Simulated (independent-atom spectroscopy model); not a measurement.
Simulated ion backscattering from a thin film (Rutherford cross sections with L'Ecuyer screening, mean atomic weights, no energy loss or resonances); ideal resolution, and atoms about as light as the ion give no peak. Conditions: 2.3 MeV ⁴He ions, scattering angle 120°.

Question: Every element of the compound shows at least one peak. Which elements are present, and in what ratio?

```csv
energy (keV),relative intensity
949,31.0
1495,100.0
```

In this model the signal per atom, relative to the largest, is 0.232 for the peak at 949, 1.00 for the peak at 1495.

Answer: Si₃N₄. Assignments: 949 N, 1495 Si. Intensity over signal per atom gives N 31.0/0.232 ≈ 130, Si 100.0/1.00 ≈ 100, in the ratio 4 : 3.
